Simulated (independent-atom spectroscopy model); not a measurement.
# Photoelectron survey of YVO₄

Material: YVO₄, density 4.249 g/cm³ (from a cell in the Crystallography Open Database). Simulated without chemical shifts from Dirac-Slater cross sections, dipole angular factors and TPP-2M paths; analyser transmission is flat. The TPP-2M gap parameter is set to 0, which shortens the paths if the solid is an insulator. Listed are full shells bound by more than 14 eV, with kinetic energy above 150 eV and area above 1 % of the strongest (a doublet is listed only if both partners pass the cuts on binding and kinetic energy, and then whole if its stronger partner passes 1 %); Auger lines and the 2s levels of N, O and F are left out, and shallow levels are bands in real solids.

Conditions: photon energy 1486.7 eV, 45° between source and analyser.

Peaks as binding energy (eV) (assignment, relative intensity): 23.1 (Y 4p3/2, 7.5), 24.4 (Y 4p1/2, 3.9), 37.2 (V 3p, 12.8), 43.8 (Y 4s, 3.9), 66.3 (V 3s, 6.2), 155.8 (Y 3d5/2, 44.2), 157.7 (Y 3d3/2, 30.3), 298.8 (Y 3p3/2, 51.1), 310.6 (Y 3p1/2, 26.2), 392.0 (Y 3s, 19.1), 512.1 (V 2p3/2, 59.2), 519.8 (V 2p1/2, 30.4), 532.0 (O 1s, 100.0), 626.7 (V 2s, 28.6).

Question: How do the shares of the listed intensity compare with the atomic fractions?

Answer: Y: 44.0 % of the intensity, 16.7 % of the atoms; V: 32.4 % of the intensity, 16.7 % of the atoms; O: 23.6 % of the intensity, 66.7 % of the atoms. Subshell cross sections and mean free paths differ from peak to peak.
